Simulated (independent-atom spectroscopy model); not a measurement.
Simulated: angle-resolved photoelectron peak ratio of a uniform film on a substrate, with effective attenuation lengths from TPP-2M inelastic mean free paths (nominal band gaps) corrected for elastic scattering by the single-scattering albedo, Dirac-Hartree-Slater cross sections, magic-angle geometry in the dipole approximation. Angles are from the surface normal. Film Hf (11.95 g/cm³) on Al₂O₃ (3.95 g/cm³), photon energy 9251.7 eV, peaks Hf 3p3/2 (film) and Al 1s (substrate).

Attenuation lengths: 8.76 nm for the film peak in the film, 9.38 nm for the substrate peak in the film and 12.7 nm in the substrate.

**Question.** The model is R = R∞·[1 − exp(−d/(L_f cos θ))]/exp(−d/(L_s cos θ)), with L_f and L_s the lengths of the film and substrate peaks in the film, and R∞ = 3.535 the ratio of the two bulk signals. How thick is the film?

| emission angle (°) | film/substrate ratio |
| --- | --- |
| 0 | 0.606 |
| 10 | 0.616 |
| 20 | 0.648 |
| 30 | 0.708 |
| 40 | 0.809 |
| 45 | 0.883 |
| 50 | 0.981 |
| 55 | 1.11 |

**Answer.** d = 1.4 nm. At normal emission 1 − exp(−d/L_f) = 0.148 and exp(−d/L_s) = 0.861, which gives R ≈ 0.606.
